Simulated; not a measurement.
According to the unnamed program at the LDA level (PAW), Zr in the bcc (W type) structure (Im-3m) relaxes to a = 3.481 Å.

Electronic character: metallic (no gap).

The bulk modulus is 965 kbar. The relaxed-ion elastic constants in GPa are C11 = 97.2, C12 = 99.0, C44 = 28.4.

This is a known high-temperature phase of the composition, computed here at zero pressure and temperature. The cell was relaxed with LDA under the symmetry of its start; its stability against distortions is not shown here. The run is not spin-polarised. As this level gives no gap, shear constants depend on the k-mesh and smearing (Fermi–Dirac, 0.1 eV here). Spin–orbit coupling is left out wherever it is not named.

Potentials: the later of the program's two PAW sets.
